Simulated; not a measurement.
A run. Input:

Input:
```yaml
crystal:
  lattice:
    - [1.7640993618, 1.0185032414, 8.2266460634]
    - [-1.7640993618, 1.0185032414, 8.2266460634]
    - [0.0, -2.0370064828, 8.2266460634]
  atoms:
    - { symbol: Tl, position: [0.0, 0.0, 0.0] }
    - { symbol: Tl, position: [0.2209685692, 0.2209685692, 0.2209685692] }
    - { symbol: Tl, position: [0.7790314308, 0.7790314308, 0.7790314308] }
kpoints:
  mp_grid: { grid: [13, 13, 13] }
hamiltonian:
  xc: r2scan
  dispersion: d4
  pseudopotentials: { kind: paw }
scf:
  occupations: { method: gaussian, width: 0.1 }
relax:
  f_tol: 0.01
  max_steps: 60
  cell: { stress_tol: 0.008 }
output: { eigenvalues: true }
```

Output (shortened):

```
basis.fft_grid_basis auto: the FFT boxes are laid along the combinations [[1, 0, -1], [0, 1, -1], [0, 0, 1]] of the cell's own vectors, 3.528, 3.528 and 8.475 …
Pseudopotential: Tl, paw, valence charge 13
Functional definition: r2SCAN
Crystal: 3 atoms, lattice volume = 88.687 Å³
Basis set: ecut = 500 eV, 2261 PW (Γ), FFT grids on a1−a3, a2−a3, a3, exchange–correlation on 108×108×256 points (64 copies of the dense FFT grid, shifted against one another)
Bands: 24, of which v1, the nominal top of the filled ones, is band 20 counted from 1 (19 counted from 0)
Symmetry: 12 space group operations
Space group: R-3m (ITA 166), of the structure as read, at distance tolerance 4.5e-5 Å
k-points: 231 of 2197
SCF 1 converged in 7 iterations: F = -34376.057072 eV  dr2 = 4.39e-8
relax step   1: F+E_penalty+E_count = -34376.05707204 eV  Δ(F+E_penalty+E_count) = +0.000e0 eV  max|allowed force component| = 6.588e-3 eV/Å  Δτ_max = 0.0000 Å  P = +0.066 GPa  Ω = 88.687 Å³  (7 SCF iters, dr2 threshold 1.00e-7 eV, accepted)
Crystal: 3 atoms, lattice volume = 88.836 Å³
Basis set: ecut = 500 eV, 2273 PW (Γ), FFT grids on a1−a3, a2−a3, a3, exchange–correlation on 108×108×256 points (64 copies of the dense FFT grid, shifted against one another)
SCF 2 converged in 6 iterations: F = -34376.057134 eV  dr2 = 1.03e-8
relax step   2: F+E_penalty+E_count = -34376.05713407 eV  Δ(F+E_penalty+E_count) = -6.202e-5 eV  max|allowed force component| = 6.290e-4 eV/Å  Δτ_max = 0.0015 Å  P = +0.009 GPa  Ω = 88.836 Å³  energy of the carried Pulay correction = -4.539e-6 eV  (6 SCF …
Crystal: 3 atoms, lattice volume = 88.904 Å³
SCF 3 converged in 6 iterations: F = -34376.057161 eV  dr2 = 1.09e-9
relax step   3: F+E_penalty+E_count = -34376.05716078 eV  Δ(F+E_penalty+E_count) = -2.671e-5 eV  max|allowed force component| = 2.108e-3 eV/Å  Δτ_max = 0.0001 Å  P = -0.012 GPa  Ω = 88.904 Å³  energy of the carried Pulay correction = -6.674e-6 eV  (6 SCF …
Crystal: 3 atoms, lattice volume = 88.961 Å³
Basis set: ecut = 500 eV, 2279 PW (Γ), FFT grids on a1−a3, a2−a3, a3, exchange–correlation on 108×108×256 points (64 copies of the dense FFT grid, shifted against one another)
SCF 4 converged in 7 iterations: F = -34376.057197 eV  dr2 = 2.74e-9
relax step   4: F+E_penalty+E_count = -34376.05719703 eV  Δ(F+E_penalty+E_count) = -3.625e-5 eV  max|allowed force component| = 2.585e-3 eV/Å  Δτ_max = 0.0005 Å  P = -0.021 GPa  Ω = 88.961 Å³  energy of the carried Pulay correction = -8.685e-6 eV  (7 SCF …
Crystal: 3 atoms, lattice volume = 88.918 Å³
SCF 5 converged in 7 iterations: F = -34376.057205 eV  dr2 = 1.26e-9
relax step   5: F+E_penalty+E_count = -34376.05720464 eV  Δ(F+E_penalty+E_count) = -7.610e-6 eV  max|allowed force component| = 4.684e-5 eV/Å  Δτ_max = 0.0007 Å  P = -0.001 GPa  Ω = 88.918 Å³  energy of the carried Pulay correction = -7.441e-6 eV  (7 SCF …
Crystal: 3 atoms, lattice volume = 88.918 Å³
SCF 6 converged in 5 iterations: F = -34376.057213 eV  dr2 = 6.04e-13
relax step   6: F+E_penalty+E_count = -34376.05721252 eV  Δ(F+E_penalty+E_count) = -7.878e-6 eV  max|allowed force component| = 5.664e-5 eV/Å  Δτ_max = 0.0000 Å  P = -0.001 GPa  Ω = 88.918 Å³  stress off target by 2.66e-3 GPa  SCF on the basis re-selected at …
SCF converged after 5 iterations
Stability not checked: this state was not tested for a lower state beside it, because too few of the mixer's solves of this state at the end of the SCF gave a …
Free energy (F): -34376.057213 eV
Harris-Foulkes:  -34376.057213 eV  (|F-HF|=7.28e-12)
Internal energy: -34376.048844 eV  (E = F + TS)
E sigma→0 (E₀):  -34376.053028 eV
Entropy (-TS):   -0.008368 eV (-2.789 meV/atom)
Fermi energy:    9.918192 eV
--- Per-component energies (eV) ---
  E_band       = -15.056007
  E_kinetic    = 1003.121146
  E_local      = -2699.343690  (includes V_loc(G=0)·N_el)
  E_nonlocal   = 951.896035
  E_hartree    = 1000.755043
  E_xc         = -655.780741
  E_vxc        = -470.063451  (∫ρ·V_xc dr)
  E_paw        = -30575.076619  (= ΣΔE_a)
  E_vpaw       = -838.368063  (= ΣTr[D̂ρ^β])
  E_aug_tail   = 0.000052  (compensation charges beyond the density's cutoff)
  E_vtau       = 36.191898  (kinetic-family band-sum trace: ∫τ·v_τ [+ j·A + Jᵃ·Aᵃ] dr)
  E_ewald      = -3404.404215
  E_disp       = -0.335138  (pairwise vdW)
  E_core_change = 3.119283  (= ΣΔE_core)
  E_smearing   = -0.008368  (= −TS)
  E_closure    = 0.000000  (closes the sum)
  Σ components = -34376.057213   (vs F -34376.057213, Δ=0.00e0)
--- Forces (eV/Å), atoms counted from 1 ---
  atom   1  Tl     0.00000000     0.00000000     0.00000000
  atom   2  Tl     0.00000000     0.00000000    -0.00005664
  atom   3  Tl     0.00000000     0.00000000     0.00005664
  max |Σ_I F_I| component: 4.63e-18 eV/Å
--- Stress (GPa, compression-positive) ---
        0.000489       0.000000       0.000000
        0.000000       0.000489       0.000000
        0.000000       0.000000      -0.002660
  P = ⅓ Tr σ = -0.0006 GPa (-0.006 kbar)
--- Band table (eV; the first three rows and the last of 231) ---
  k-point 0: bands = ["-2.3994", "-2.3742", "-2.3133", "-2.3133", "-2.2591", "-2.2591", "-2.2319", "-2.2319", "-2.2263", "-2.1152", "-2.1152", "-1.8718", "-1.8718", "-1.8608", "-1.8608", "-0.3399", "2.2684", "2.4337", "10.9376", "11.0502", "17.8731", …
  k-point 1: bands = ["-2.3932", "-2.3639", "-2.3163", "-2.2982", "-2.2776", "-2.2383", "-2.2299", "-2.2161", "-2.2010", "-2.1210", "-2.1169", "-1.9019", "-1.8709", "-1.8690", "-1.8594", "-0.2283", "2.3012", "2.6191", "10.8046", "11.3402", "16.5221", …
  k-point 2: bands = ["-2.4026", "-2.3763", "-2.3021", "-2.2766", "-2.2711", "-2.2292", "-2.1847", "-2.1822", "-2.1702", "-2.1113", "-2.1015", "-1.9532", "-1.9074", "-1.8641", "-1.8539", "0.1108", "2.5049", "3.0603", "10.7709", "11.7549", "14.4220", …
  k-point 230: bands = ["-2.4453", "-2.3212", "-2.2951", "-2.2847", "-2.2797", "-2.2467", "-2.2436", "-2.2219", "-2.2101", "-2.0627", "-2.0603", "-1.9967", "-1.9852", "-1.8157", "-1.7893", "0.3491", "0.5133", "4.9044", "7.3796", "16.1729", "16.5190", …
--- Relaxed structure (5 steps of the walk, 5 accepted, 1 SCFs on fresh bases) ---
  F+E_penalty+E_count = -34376.05721252 eV   max|allowed force component| = 5.664e-5 eV/Å   (the final SCF, on the basis selected at the relaxed cell)
  cell:  # Å, volume = 88.9177 Å³
    - [1.7693665524418882, 1.0215442553474454, 8.199017875475077]
    - [-1.7693665524418882, 1.0215442553474454, 8.199017875475077]
    - [0.0, -2.043088510694891, 8.199017875475077]
  atoms:
    - { symbol: Tl, position: [0.0, 0.0, 0.0] }
    - { symbol: Tl, position: [0.22098508728563365, 0.22098508728563365, 0.22098508728563365] }
    - { symbol: Tl, position: [0.7790149127143664, 0.7790149127143664, 0.7790149127143664] }
```

Cost: about 4 core-minutes (a rough figure) on shared cores.

The workflow started from a Materials Project entry (that database holds measured and hypothetical structures alike); the Crystallography Open Database copy checked does not list it. It is not the phase usual at ambient conditions (space group No. 194). The cell was relaxed with r²SCAN+D4 under the symmetry of its start; its stability against distortions is not shown here. The pairwise dispersion correction was not fitted to metals. Scalar-relativistic: spin–orbit coupling is off unless named, which matters more the heavier the elements.

Potentials: the later of the program's two PAW sets.

The program is a plane-wave DFT code.
